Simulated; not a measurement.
LiI (rock salt, space group No. 225) at seven volumes, plane-wave PAW LDA, scaled uniformly. One row is withheld.

| V (Å³/atom) | P (GPa) | gap on the k-mesh (eV) |
|---|---|---|
| 22.245 | 3.01 | 4.31 |
| 22.978 | 1.84 | 4.30 |
| 23.711 | 0.85 | 4.30 |
| 24.445 | 0.01 | 4.30 |
| 25.178 | -0.71 | 4.29 |
| 25.911 | ? | ? |
| 26.645 | -1.82 | 4.11 |

Q: Fit the shown pressures and predict the withheld one.

A: P = (3/2)B₀(x^(7/2) − x^(5/2))[1 + (3/4)(B′ − 4)(x − 1)] with x = (V₀/V)^(2/3). Least squares on the six rows gives V₀ = 24.452 Å³/atom, B₀ = 25.7 GPa, B′ = 4.49. At V = 25.911, x = 0.9621 and P = -1.31 GPa. The run itself gave -1.31 GPa.

Q: Do the same for the gap.

A: A parabola in y = ln(V/V₀) gives E_g = 4.30 + (-1.0)y + (-12)y² eV; at y = 0.0580 that is 4.20 eV. The run gave 4.23 eV. The gap hardly moves up to 25.178 Å³/atom and then falls quickly, which suggests that a different band edge takes over. A single parabola smooths over such a kink, so it is only a rough guide here.

Space group Fm-3m (rock salt). The LDA relaxation kept the symmetry of its start; phonons on a q-mesh show no instability. Spin–orbit coupling is left out wherever it is not named.

Potentials: the later of the program's two PAW sets.
